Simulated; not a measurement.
The cell whose phonons are given is a generated cell of ScPt: the first start was made by placing the elements on the sites of a structure type, and the end was not matched to a known phase here, so it may be hypothetical.

Phonons of a relaxed structure of ScPt by density-functional perturbation theory (low response-accuracy setting, no LO–TO term) at Γ and zone-boundary points with q components 0 or ½ of the primitive reciprocal vectors. These are PBEsol (plane waves to 420 eV, PAW, scalar-relativistic) values and carry that method's errors. Γ-centred k-mesh 14×14×10, Fermi–Dirac smearing 0.05 eV. The values are rounded to 5 cm⁻¹; in metals and narrow-gap cells they move by 10 % and more with mesh and smearing.

```xyz
4
Lattice="4.2879 0.0000 0.0000 -2.1440 3.7134 0.0000 0.0000 0.0000 5.5157" Properties=species:S:1:pos:R:3 pbc="T T T"
Sc     0.0000     2.4756     3.7549
Sc     2.1440     1.2378     1.7608
Pt     0.0000     2.4756     0.9641
Pt     2.1440     1.2378     4.5516
```

Space group P-3m1 (No. 164).

```
q                                wavenumbers (cm⁻¹; i marks imaginary)
-----------  ---------------------------------------------------------
Γ                        0 (×3), 55 (×2), 100, 210 (×3), 245 (×2), 250
M (½, 0, 0)     30i, 45, 50, 65, 95, 110, 195, 200 (×2), 240, 255, 260
A (0, 0, ½)  30i (×2), 60 (×2), 100 (×2), 210 (×2), 225, 245 (×2), 275
L (½, 0, ½)     55i, 70, 75, 85, 90, 100, 190 (×2), 195, 240, 275, 280
```

### Question
What do these wavenumbers say about the structure?

### Answer
Weak imaginary modes at M (½, 0, 0) (30i cm⁻¹), A (0, 0, ½) (30i cm⁻¹), L (½, 0, ½) (55i cm⁻¹); as computed, the structure is not a minimum but can lower its energy by distortions that enlarge the cell. Modes this soft can shift with k-mesh and smearing, which were not varied, and no lower structure confirms the instability here.

The calculation was run without spin polarisation.
